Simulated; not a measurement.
The cell below belongs to a search over invented structures; it isn't taken from experiment.

Input and command of a plane-wave DFT calculation:

```yaml
crystal:
  lattice:
    - [4.21329701, 0.0, 0.0]
    - [0.0, 4.21329701, 0.0]
    - [0.0, 0.0, 8.70898204]
  atoms:
    - { symbol: Lu, position: [0.0, 0.5, 0.72557002] }
    - { symbol: Lu, position: [0.5, 0.0, 0.27442998] }
    - { symbol: Br, position: [0.0, 0.0, 0.0] }
    - { symbol: Br, position: [0.5, 0.5, 0.0] }
    - { symbol: Br, position: [0.0, 0.5, 0.366891] }
    - { symbol: Br, position: [0.5, 0.0, 0.633109] }
basis:
  ecutwfc: 420
kpoints:
  mp_grid: { grid: [4, 4, 2] }
hamiltonian:
  xc: pbe
scf:
  occupations: { method: gaussian, width: 0.2 }
  lower_state_search: "off"
output:
  forces: true
  stress: true
  eigenvalues: true
relax:
  adjacent_minimum: "off"
  f_tol: 0.08
  max_steps: 16
  cell: { stress_tol: 0.8 }
```

```bash
dft run input.yaml --threads 1 --pin off --max-ram 2560MiB --backend cpu --events-out ev --progress --plain --runs-dir out
```

Processor: Intel(R) Xeon(R) Platinum 8259CL CPU @ 2.50GHz (Skylake/Cascade Lake), 1 thread, on a host shared with other jobs.

Task: How long does it run, and how much memory does it take?

Result: About 92 s, peak memory 0.49 GiB. It solves 47 bands at 12 k points (after reduction by symmetry) with about 3225 plane waves (on the last cell), in 63 SCF iterations over 7 ionic steps.
